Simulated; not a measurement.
The end point of a relaxation of Hf. These are PBE (plane waves to 420 eV, PAW, scalar-relativistic) values and carry that method's errors.

```cif
data_Hf2
_chemical_formula_sum 'Hf2'
_space_group_name_H-M_alt 'P 1'
_space_group_IT_number 1
_cell_length_a 3.20411
_cell_length_b 3.20411
_cell_length_c 5.06899
_cell_angle_alpha 90.000
_cell_angle_beta 90.000
_cell_angle_gamma 120.000
loop_
_space_group_symop_operation_xyz
  'x, y, z'
loop_
_atom_site_label
_atom_site_type_symbol
_atom_site_fract_x
_atom_site_fract_y
_atom_site_fract_z
_atom_site_occupancy
Hf1 Hf 0.33333 0.66667 0.25000 1
Hf2 Hf 0.66667 0.33333 0.75000 1
```

### Question
Determine the symmetry and give the standard cell with its independent sites.

### Answer
Space group P6₃/mmc (No. 194); a = b = 3.204 Å, c = 5.069 Å, α = β = 90.00°, γ = 120.00°

```csv
atom,site,symmetry,x,y,z
Hf,2c,-6m2,0.3333,0.6667,0.2500
```

This is the hcp (Mg type).

### Question
Give the shortest distances between elements (the closest pairs, up to four, under 3.6 Å).

### Answer
Hf–Hf 3.14 Å.

```json
{
  "volume_per_atom": "22.53 Å³",
  "density": "13.15 g/cm³",
  "band_gap": "zero (metallic)",
  "Density of states at the Fermi level": "about 0.68 states/eV/atom (0.05 eV Fermi–Dirac broadening, 17×17×9 k-mesh)"
}
```

No spin polarisation in the result.

The run could not lose the symmetry of its start.
